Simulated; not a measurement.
SiNi2:
```cif
data_Ni8Si4
_chemical_formula_sum 'Si4 Ni8'
_space_group_name_H-M_alt 'Pnma'
_space_group_IT_number 62
_space_group_name_Hall '-P 2ac 2n'
_cell_length_a 4.94946
_cell_length_b 3.69465
_cell_length_c 7.00512
_cell_angle_alpha 90.000
_cell_angle_beta 90.000
_cell_angle_gamma 90.000
loop_
_atom_site_label
_atom_site_type_symbol
_atom_site_symmetry_multiplicity
_atom_site_Wyckoff_symbol
_atom_site_fract_x
_atom_site_fract_y
_atom_site_fract_z
_atom_site_occupancy
Si1 Si 4 c 0.21072 0.75000 0.11445 1
Ni1 Ni 4 c 0.45793 0.25000 0.29477 1
Ni2 Ni 4 c 0.17000 0.75000 0.43997 1
```

Relaxed with r²SCAN.

**Question.** Decompose the optical modes at the zone centre into irreducible representations, and say which are infrared and Raman allowed.

**Answer.** Point group mmm: Γ_opt = 6Ag + 3Au + 3B1g + 5B1u + 6B2g + 2B2u + 3B3g + 5B3u. Infrared: B1u, B2u, B3u. Raman: Ag, B1g, B2g, B3g.

**Question.** Assign frequencies (DFPT, r²SCAN in a plane-wave PAW code).

**Answer.** Ag 111, Au 113, B1u 123, Ag 149, B1g 152, B3g 164, B2g 165, Ag 177, B3u 178, B2g 197, B3g 202, Au 204, B1g 204, B3u 207, B3u 218, B2g 224, Ag 232, B2u 238, B1u 240, B1u 269, B2g 278, B3u 283, B1u 285, Ag 309, B2g 316, B3u 384, Au 386, B2u 387, Ag 388, B1u 389, B2g 392, B3g 395, B1g 398 cm⁻¹.

Subscripts of B labels follow the axes of the standard setting.

The r²SCAN relaxation kept the symmetry of its start; of distortions, only those at the zone centre were tested. No spin polarisation was allowed. As this level gives no gap, phonon frequencies hold no LO–TO term and depend on the k-mesh and smearing (Fermi–Dirac, 0.1 eV here).

Potentials: the earlier of the program's two PAW sets.
